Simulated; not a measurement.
# antiAuCu3-structured Pa3Zn

Computed with an electronic-structure code (plane waves, PAW, 420 eV cutoff): PBEsol, scalar-relativistic, collinear spin, Γ-centred 8×8×8 mesh, 0.05 eV Gaussian smearing; PAW files: the program's generated set soft_2.

```cif
data_structure
_symmetry_space_group_name_H-M 'Pm-3m'
_symmetry_Int_Tables_number 221
_cell_length_a 4.4296
_cell_length_b 4.4296
_cell_length_c 4.4296
_cell_angle_alpha 90.000
_cell_angle_beta 90.000
_cell_angle_gamma 90.000
_cell_volume 86.91
loop_
_atom_site_label
_atom_site_type_symbol
_atom_site_symmetry_multiplicity
_atom_site_Wyckoff_symbol
_atom_site_fract_x
_atom_site_fract_y
_atom_site_fract_z
_atom_site_occupancy
Pa1 Pa 3 c 0.00000 0.50000 0.50000 1
Zn1 Zn 1 a 0.00000 0.00000 0.00000 1
```

The start was a prototype's sites filled with these elements, not a measured cell.

Magnetic state: non-magnetic, site spin moments none.

Q: Which orbitals carry the states at the Fermi level, and how many states are there?

A: Within 0.1 eV of it: Pa 5f 72 %, Pa 6d 22 % (shares among the projected shells; no valence p shell of Pa is among them). The density of states at the Fermi level is about 7.9 states/eV per cell, averaged over 0.3 eV.

Density of states (tetrahedra, averaged over 0.3 eV; states/eV per cell of 4 atoms; energy in eV from the Fermi level):

| E (eV) | DOS |
| --- | --- |
| -7.00 | 2.3 |
| -6.70 | 31.0 |
| -6.40 | 0.1 |
| -6.10 | 0.2 |
| -5.80 | 0.4 |
| -5.50 | 0.6 |
| -5.20 | 0.8 |
| -4.90 | 1.1 |
| -4.60 | 1.6 |
| -4.30 | 1.6 |
| -4.00 | 0.5 |
| -3.70 | 0.2 |
| -3.40 | 0.4 |
| -3.10 | 1.0 |
| -2.80 | 1.8 |
| -2.50 | 2.3 |
| -2.20 | 3.6 |
| -1.90 | 5.3 |
| -1.60 | 5.6 |
| -1.30 | 5.7 |
| -1.00 | 5.4 |
| -0.70 | 5.7 |
| -0.40 | 6.8 |
| -0.10 | 7.5 |
| 0.20 | 8.8 |
| 0.50 | 9.7 |
| 0.80 | 13.1 |
| 1.10 | 16.5 |
| 1.40 | 12.6 |
| 1.70 | 15.3 |
| 2.00 | 16.4 |
| 2.30 | 18.4 |
| 2.60 | 11.5 |
| 2.90 | 5.9 |
| 3.20 | 4.9 |
| 3.50 | 3.8 |
| 3.80 | 3.4 |
| 4.10 | 5.1 |
| 4.40 | 3.3 |
| 4.70 | 2.0 |
| 5.00 | 4.1 |
| 5.30 | 4.4 |
| 5.60 | 3.0 |
| 5.90 | 3.2 |

The calculation's cell holds 51 valence electrons, an odd number. Without magnetic order each band takes two, so one stays part-filled and the crystal must be a metal. (Only strong correlation, outside this picture, could make a Mott insulator of it.)

No spin–orbit coupling, a notable omission for heavy elements. The starting moments died out; a magnetic state reached from other starts isn't excluded.

Cost: the run behind this (4 atoms in its input, 2 SCF iterations) took 50 s (wall time) on 4 threads (processor not recorded). The command was `dft run input.yaml --threads 4 --pin off --max-ram 4096MiB --backend cpu --events-out ev --progress --plain --runs-dir out`. The program was a development build.
